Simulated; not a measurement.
## Formation energy of RbAcTe2 (NaFeO2-type structure)

Method: PBEsol, scalar-relativistic; no spin polarisation; PAW, 600 eV, 6×6×6 k-mesh, Gaussian smearing of 0.05 eV; PAW files: the program's generated set soft_2.

The structure was built from a prototype; whether the compound forms in it isn't claimed.

It takes space group R-3m (No. 166, trigonal). The conventional cell has a = 4.804 Å, b = 4.804 Å, c = 25.237 Å, α = 90.00°, β = 90.00°, γ = 120.00°. Around Rb (site symmetry -3m) lie 6 Te at 3.67 Å. Around Ac (site symmetry -3m) lie 6 Te at 3.31 Å. Te (site symmetry 3m) is surrounded by 3 Ac at 3.31 Å and 3 Rb at 3.67 Å. (Shells end 15 % past the nearest neighbour.)

The elements were computed in their standard states with the same datasets, cutoff and functional (metals past bismuth relaxed, though not below 94.5 % of their measured volumes, the rest of the way estimated from pressure and bulk modulus). Absolute energies hang on the potentials; compare differences alone.

Energy of the relaxed cell (4 atoms, smearing extrapolated to zero): -32884.194 eV. Elements, in eV/atom: Rb -3216.988, Ac -15858.377, Te -6901.514.

Problem. What is the formation energy?

Solution. [-32884.194 − (1 × -3216.988 + 1 × -15858.377 + 2 × -6901.514)] / 4 = -1.45 eV/atom, or -140 kJ per mole of atoms.

The value is for 0 K, without zero-point energy. A negative value shows stability against the elements alone, not against other compounds or structures.

Formal charges Rb⁺, Ac³⁺, Te²⁻ balance and leave closed shells on every ion, so a band insulator is expected, and the gap is 1.76 eV.

Semilocal functionals underestimate band gaps, commonly by a third or more. No spin–orbit coupling, a notable omission for heavy elements.

Wall times with 4 atoms in the input, where recorded: PBEsol fixed-volume relaxation (4 runs), 42 to 49 s each; PBEsol single point, 54 s. They ran on 4 threads of Arm Neoverse N1. Launch command: `dft run input.yaml --threads 4 --pin off --max-ram 4096MiB --backend cpu --events-out ev --progress --plain --runs-dir out`. Each time covers all that its run computed. The hosts were shared with other jobs. The program was a development build.
